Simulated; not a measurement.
A starting guess for TeO2:

```xyz
6
Lattice="-2.0955 2.0955 5.2673 2.0955 -2.0955 5.2673 2.0955 2.0955 -5.2673" Properties=species:S:1:pos:R:3 pbc="T T T"
Te     0.0000     0.0000     5.2673
Te     2.0955     0.0000     2.6336
O      0.0000     0.0000     3.0750
O      2.0955     0.0000     0.4414
O      2.0955     0.0000     4.8259
O      0.0000     0.0000     7.4595
```

Question: What pressure and largest force component does PBE in a plane-wave PAW code find here?

Answer: 10.7 GPa and 0.15 eV/Å.

Question: Cell and atoms are relaxed under the start's symmetry. What changes?

Answer: The volume grows by 8.4 % and the energy changes by -39 meV/atom; space group I4_1/amd. Structure at the end of this first relaxation, on an 8×8×8 k-mesh:
```xyz
6
Lattice="-2.1327 2.1327 5.5138 2.1327 -2.1327 5.5138 2.1327 2.1327 -5.5138" Properties=species:S:1:pos:R:3 pbc="T T T"
Te     0.0000     0.0000     5.5138
Te     2.1327     0.0000     2.7569
O      0.0000     0.0000     3.2796
O      2.1327     0.0000     0.5227
O      2.1327     0.0000     4.9911
O      0.0000     0.0000     7.7480
```

A made-up cell: these elements were put on the sites of a structure type; neither database checked (COD, Materials Project) lists it. COD files the formula under space group No. 19, 61, 92, 136, so this cell is another polymorph or a model. Its standing as an ambient phase is unchecked. The PBE relaxation kept the symmetry of its start; its stability against distortions is not shown here. Scalar-relativistic: spin–orbit coupling is off unless named, which matters more the heavier the elements.

Potentials: the later of the program's two PAW sets.
